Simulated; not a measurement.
## GdB2 (AlB2-type structure)

Computed with an electronic-structure code (plane waves, PAW, 420 eV cutoff): PBE with spin–orbit coupling, two-component spinors, Γ-centred 12×12×8 mesh, 0.05 eV Gaussian smearing; PAW files: the program's generated set soft_2.

```yaml
crystal:
  lattice:
    - [3.29766, 0.00000, 0.00000]
    - [-1.64883, 2.85585, 0.00000]
    - [0.00000, 0.00000, 3.94331]
  atoms:
    - { symbol: Gd, position: [0.00000, 0.00000, 0.00000] }
    - { symbol: B, position: [0.33333, 0.66667, 0.50000] }
    - { symbol: B, position: [0.66667, 0.33333, 0.50000] }
```

The compound is reported in the structure type of the start.

Magnetic state: ferromagnetic, site spin moments Gd 6.66 μB, along [001] (Cartesian), which lowers the symmetry.

The cell is relaxed to zero pressure at this level.

The cell has space group P6/mmm (read at 0.01 Å). In it the stress is 0.01, 0.01, -0.04, 0.00, 0.00, 0.00 GPa and the largest force component 0.000 eV/Å. Each change below starts from this cell, without further relaxation. Stress is in GPa, positive in compression, in the order xx, yy, zz, yz, xz, xy; energies are counted from the cell above and are free energies with the smearing's entropy, which match forces and stress in a metal.

Question: What happens when atom 3 (B) is moved by 0.02 Å along y?

Answer: The energy changes by 1.6 meV per cell, and the force on it along the shift is -0.157 eV/Å (−F/u = 7.85 eV/Å²). Stress: -0.53, 0.52, 0.03, 0.00, 0.00, 0.00.
```
atom  Fx (eV/Å)      Fy     Fz
 Gd1      0.000   0.070  0.000
  B2      0.000   0.087  0.000
  B3      0.000  -0.157  0.000
```
In a harmonic crystal the energy would rise by −½F·u = ½ × 7.85 × 0.02² eV = 1.6 meV, which matches.

Question: What stress follows from an engineering strain of -1 % in yy, atoms carried along?

Answer: 0.40, 3.05, 0.83, 0.00, 0.00, 0.00 GPa; the energy changes by 3.6 meV per cell.
```
atom  Fx (eV/Å)      Fy     Fz
 Gd1      0.000   0.000  0.000
  B2      0.000   0.059  0.000
  B3      0.000  -0.059  0.000
```
The change of the stress over the strain gives a clamped-atom stiffness of about 304 GPa for this component, a secant value that lies under the elastic constant in tension and over it in compression, by several per cent for each per cent of strain.
In a harmonic crystal the energy would rise by V(½Cε² − σ₀ε), with σ₀ the stress of the unstrained cell, = 3.5 meV, which matches.

Without a U the 4f levels of Gd lie too near the Fermi level, so their share of the states there, and what hangs on it, is overstated. No antiparallel order was tried.

Timing: 3 timed runs behind this (inputs of 3 atoms) took 47 to 56 s of wall time each, on 4 threads of Arm Neoverse V1. Launch command: `dft run input.yaml --threads 4 --pin off --max-ram 8192MiB --backend cpu --events-out ev --progress --plain --runs-dir out`. The hosts were shared, and the program was a development build.
